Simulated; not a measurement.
## Rb2ZrO3 in 7 trial structures

Rb2ZrO3 was placed in 7 structures, taken from a database of computed structures, borrowed from other compounds or built from prototypes, and relaxed with PBEsol and then r2SCAN+rVV10, symmetry kept. Energies are static, from a final single point; gaps are the least over its mesh and special points. Computed values for non-magnetic cells; some structures come from databases, others from prototypes and may be hypothetical.

```tsv
start	ends in	volume (Å³/atom)	energy, r2SCAN+rVV10 (meV/atom)	gap, r2SCAN+rVV10 (eV)	shaken (PBEsol)
Li2TiO3 type (No. 71)	Immm	16.41	222	2.49	falls 140 meV
Sr2PdO3 type (No. 71)	Immm	19.96	575	metal	falls 329 meV
Y2Cu3Si type (No. 25)	Cmmm	19.76	620	metal	falls 507 meV
Li2CeO3 type (No. 65)	Cmmm	17.68	254	2.50	falls 156 meV
database cell Cc (12 atoms)	Cc	20.37	45	3.78	falls 30 meV
Cu2GeS3 type (No. 44)	Imm2	22.53	192	3.33	falls 58 meV
database cell Cmc2_1 (12 atoms)	Cmc2_1	19.19	0	4.27	returns (12 atoms)
```
Energies count from the lowest cell; the last column tells what a randomly displaced small cell does when relaxed without symmetry, which tests only the distortions that fit it.

Of the symmetric cells the lowest is the one started from database cell Cmc2_1 (12 atoms), which ends in Cmc2_1 (No. 36), 45 meV an atom below the next (database cell Cc (12 atoms)). Other structures, not tried here, could lie lower.

The falls are PBEsol's, in meV an atom on the shaken cell's own mesh; a cell that falls isn't a minimum, and its place in the table may change once it distorts.

The cells in order of energy (the first three):
- database cell Cmc2_1 (12 atoms): Cmc2_1, 19.19 Å³ an atom. Rb is surrounded by 7 O at 2.79–3.52 Å; Zr is surrounded by 5 O at 1.91–2.09 Å; O is surrounded by 2 Zr at 2.09 Å and 4 Rb at 2.87–3.04 Å; O is surrounded by 1 Zr at 1.91 Å and 6 Rb at 2.79–3.52 Å.
- database cell Cc (12 atoms): Cc, 20.37 Å³ an atom. Rb has 5 O at 2.70–2.78 Å; Rb has 7 O at 2.95–3.67 Å; Zr has 5 O at 1.93–2.13 Å; O has 2 Zr at 2.04–2.13 Å and 4 Rb at 2.74–3.57 Å; O has 1 Zr at 1.93 Å and 5 Rb at 2.70–3.67 Å; O has 2 Zr at 2.05–2.12 Å and 3 Rb at 2.77–3.20 Å.
- Cu2GeS3 type (No. 44): Imm2, 22.53 Å³ an atom. Around Rb lie 4 O at 2.70–2.88 Å; around Zr lie 4 O at 1.90–2.08 Å; around O lie 1 Zr at 1.90 Å and 3 Rb at 2.70–2.75 Å; around O lie 2 Zr at 2.08 Å and 2 Rb at 2.88 Å.

The lowest symmetric cell:
```yaml
crystal:
  lattice:
    - [5.34049, -3.67459, 0.00000]
    - [5.34049, 3.67459, 0.00000]
    - [0.00000, 0.00000, 5.86788]
  atoms:
    - { symbol: Rb, position: [0.19383, 0.48064, 0.24654] }
    - { symbol: Rb, position: [0.48064, 0.19383, 0.74654] }
    - { symbol: Rb, position: [0.80617, 0.51936, 0.74654] }
    - { symbol: Rb, position: [0.51936, 0.80617, 0.24654] }
    - { symbol: Zr, position: [0.08839, 0.91161, 0.73878] }
    - { symbol: Zr, position: [0.91161, 0.08839, 0.23878] }
    - { symbol: O, position: [0.12144, 0.12979, 0.49165] }
    - { symbol: O, position: [0.12979, 0.12144, 0.99165] }
    - { symbol: O, position: [0.34785, 0.65215, 0.72483] }
    - { symbol: O, position: [0.65215, 0.34785, 0.22483] }
    - { symbol: O, position: [0.87856, 0.87021, 0.99165] }
    - { symbol: O, position: [0.87021, 0.87856, 0.49165] }
```

Wall times with 6 to 12 atoms in the input: r2SCAN+rVV10 single point (7 runs), 8.6 s to 2.2 min each on 2 threads, plus one NVIDIA H100 GPU for 2 of the runs; PBEsol relaxation (14 runs), 6.1 s to 8.7 min each on 2 threads, plus one NVIDIA H100 GPU for 4 of the runs; r2SCAN+rVV10 relaxation (7 runs), 21 s to 4.5 min each on 2 threads, plus one NVIDIA H100 GPU for 2 of the runs. They ran on 2 threads of various AMD EPYC and Arm Neoverse processors, plus one NVIDIA H100 GPU for 8 of the runs. Launch command of the longest: `dft run input.yaml --threads 2 --pin off --max-ram 2211MiB --backend cpu --events-out ev --progress --plain --runs-dir out`. Each time covers all that its run computed. The hosts were shared with other jobs. The program was a development build.
